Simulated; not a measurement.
Ag:
```xyz
8
Lattice="5.2258 0.0000 0.0000 0.0000 5.2258 0.0000 0.0000 0.0000 5.2258" Properties=species:S:1:pos:R:3 pbc="T T T"
Ag     0.0000     0.0000     0.0000
Ag     2.6129     2.6129     2.6129
Ag     1.3065     0.0000     2.6129
Ag     3.9194     0.0000     2.6129
Ag     2.6129     1.3065     0.0000
Ag     2.6129     3.9194     0.0000
Ag     0.0000     2.6129     1.3065
Ag     0.0000     2.6129     3.9194
```

Relaxed with r²SCAN. Special points in fractions of this cell's reciprocal vectors: Γ (0.000, 0.000, 0.000); X (0.000, 0.500, 0.000); M (0.500, 0.500, 0.000); R (0.500, 0.500, 0.500).

### Question
List the band energies nearest the Fermi level at these points for the unnamed program at the r²SCAN with spin–orbit coupling level (PAW).

### Answer
In eV from the Fermi level; about four levels below and three above (degenerate sets whole), none deeper than 8.9 eV; points with the same levels are listed once.

```json
[
 {"k": "Γ", "below": "-0.06 -0.06 -0.06 -0.06", "above": "1.02 1.02 1.02 1.02"},
 {"k": "X", "below": "-2.92 -2.92 -2.92 -2.92", "above": "1.05 1.05 1.05 1.05"},
 {"k": "M", "below": "-2.66 -2.66 -2.63 -2.63", "above": "1.50 1.50 2.84 2.84"},
 {"k": "R", "below": "-1.14 -1.14 -1.14 -1.14", "above": "10.55 10.55 10.55 10.55"}
]
```

Space group Pm-3n (A15 (β-W type)). The start of the workflow was typed in or built on a structure type; neither database checked (COD, Materials Project) lists it. It is not the phase usual at ambient conditions (space group No. 225). The r²SCAN relaxation kept the symmetry of its start. In r²SCAN without spin–orbit coupling the phase is mechanically unstable (negative C44). The run is not spin-polarised. The Fermi level comes from a 6×6×6 k-mesh with 0.05 eV Gaussian smearing, so the side on which the Γ levels at -0.06 eV fall is uncertain.

Potentials: the later of the program's two PAW sets.
